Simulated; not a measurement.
# Property card for Li₃Sb

Li$_{3}$Sb:
```
CELL_PARAMETERS angstrom
      0.00000     3.27246     3.27246
      3.27246     0.00000     3.27246
      3.27246     3.27246     0.00000
ATOMIC_POSITIONS crystal
  Li 0.50000 0.50000 0.50000
  Li 0.75000 0.75000 0.75000
  Li 0.25000 0.25000 0.25000
  Sb 0.00000 0.00000 0.00000
```

Space group Fm-3m (No. 225); conventional cell a = b = c = 6.545 Å, α = β = γ = 90.00°.

Method: DFT-r²SCAN with PAW potentials. Structure relaxed to zero pressure with the same functional. Other levels are named where they apply.

Cell and energy:

```
Item                                                             Value
-----------------------------------------------------  ---------------
Volume per atom                                               17.52 Å³
Density                                                     3.38 g/cm³
Formation energy from the elements (no fitted shifts)  -70 kJ/mol-atom
```

Electronic structure:

```
Quantity                                                                                                                  Result
---------------------------------------------------------------------  ---------------------------------------------------------
Band gap                                                                                                      1.10 eV (indirect)
Valence-band maximum                                                                     on the K–Γ line, 83 % of the way from K
Conduction-band minimum                                                                              at X (3 equivalent valleys)
Smallest direct gap on the standard path                                                                                 3.01 eV
Electron effective mass                                                                   0.27, 0.27, 0.75 mₑ (principal values)
Electron effective mass with spin–orbit coupling                                          0.27, 0.27, 0.75 mₑ (principal values)
Weight of the conduction-edge state by species (Voronoi cells)                                                  Li 82 %, Sb 18 %
Hole effective mass                                                                        0.14, 0.36, 4.0 mₑ (principal values)
Hole effective mass with spin–orbit coupling, band 1 of 2 at the edge  0.29 along [100], 0.71 along [110], 0.94 along [111] (mₑ)
Hole effective mass with spin–orbit coupling, band 2 of 2 at the edge  0.25 along [100], 0.16 along [110], 0.16 along [111] (mₑ)
Weight of the valence-edge state by species (Voronoi cells)                                                     Sb 65 %, Li 35 %
HSE06 gap on the r²SCAN cell                                                                                             1.19 eV
Gap with spin–orbit coupling                                                                                             0.91 eV
```

Mechanics:

```
Item                                  Result
----------------------------------  --------
Bulk modulus (Birch–Murnaghan fit)  33.7 GPa
Pressure derivative B′                   3.8
```

Charges:

```
Item                                   Value
-------------  -----------------------------
Bader charges  Li +0.85 to +0.88, Sb -2.58 e
```

The first step of the workflow began from a Materials Project structure, measured or hypothetical; the Crystallography Open Database files this formula in space group No. 225, but the cells were not matched. Its standing as an ambient phase is unchecked. The cell was relaxed with r²SCAN under the symmetry of its start; whether a distortion lowers the energy is not shown. The references are the lowest solids computed at this level, not always the standard phases. Spin–orbit coupling is left out wherever it is not named.

Potentials: the later of the program's two PAW sets.
